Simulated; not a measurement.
An input:

Input:
```yaml
crystal:
  lattice:
    - [0.0, 3.2798714099, 3.2798714099]
    - [3.2798714099, 0.0, 3.2798714099]
    - [3.2798714099, 3.2798714099, 0.0]
  atoms:
    - { symbol: In, position: [0.0, 0.0, 0.0] }
    - { symbol: Sb, position: [0.25, 0.25, 0.25] }
kpoints:
  mp_grid: { grid: [11, 11, 11] }
hamiltonian:
  xc: r2scan
  pseudopotentials: { paw: { folder: ./paw }, kind: paw }
scf:
  occupations: { method: gaussian, width: 0.05 }
relax:
  f_tol: 0.01
  max_steps: 60
  cell: { stress_tol: 0.004 }
output: { eigenvalues: true }
```

Problem. How many symmetry operations and irreducible k-points will the run report?

Solution. 24 operations, 56 of 1331 k-points.

Problem. With a cutoff of 500 eV, how many plane waves at Γ?

Solution. 1807.

It took very roughly 120 core-seconds on shared server cores.

Space group F-43m (zinc blende). The cell was relaxed with r²SCAN under the symmetry of its start. Spin–orbit coupling is left out wherever it is not named.

Potentials: the earlier of the program's two PAW sets. The files were generated under PBE; for other functionals the program regenerates the frozen cores, and for LDA and PBEsol the local potential too.

The program is a plane-wave DFT code.
